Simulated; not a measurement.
An input:

Input:
```yaml
crystal:
  lattice:
    - [5.5760067435, 0.0, 0.0]
    - [0.0, 3.3498446983, 0.0]
    - [0.0, 0.0, 6.4980224868]
  atoms:
    - { symbol: Zr, position: [0.7520834099, 0.25, 0.1086186834] }
    - { symbol: Zr, position: [0.2479165901, 0.75, 0.8913813166] }
    - { symbol: Zr, position: [0.7479165901, 0.75, 0.6086186834] }
    - { symbol: Zr, position: [0.2520834099, 0.25, 0.3913813166] }
    - { symbol: O, position: [0.9767158898, 0.75, 0.3399530216] }
    - { symbol: O, position: [0.0232841102, 0.25, 0.6600469784] }
    - { symbol: O, position: [0.5232841102, 0.25, 0.8399530216] }
    - { symbol: O, position: [0.4767158898, 0.75, 0.1600469784] }
    - { symbol: O, position: [0.8606238786, 0.75, 0.924279324] }
    - { symbol: O, position: [0.1393761214, 0.25, 0.075720676] }
    - { symbol: O, position: [0.6393761214, 0.25, 0.424279324] }
    - { symbol: O, position: [0.3606238786, 0.75, 0.575720676] }
kpoints:
  mp_grid: { grid: [5, 8, 5] }
hamiltonian:
  xc: r2scan
  pseudopotentials: { kind: paw }
scf:
  occupations: { method: gaussian, width: 0.01 }
relax:
  f_tol: 0.01
  max_steps: 60
  cell: { stress_tol: 0.03 }
output: { eigenvalues: true }
```

How many symmetry operations and irreducible k-points will the run report?

8 operations, 45 of 200 k-points.

With a cutoff of 500 eV, how many plane waves at Γ?

3055.

It took around 110 core-seconds (rough) on shared server cores.

Space group Pnma. The first step of the workflow began from a Materials Project structure, measured or hypothetical; the Crystallography Open Database copy checked does not list it. It is not the phase usual at ambient conditions (space group No. 14). Symmetry was held in the r²SCAN relaxation; its stability against distortions is not shown here. No spin polarisation was allowed.

Potentials: the later of the program's two PAW sets.

The program is a plane-wave DFT code.
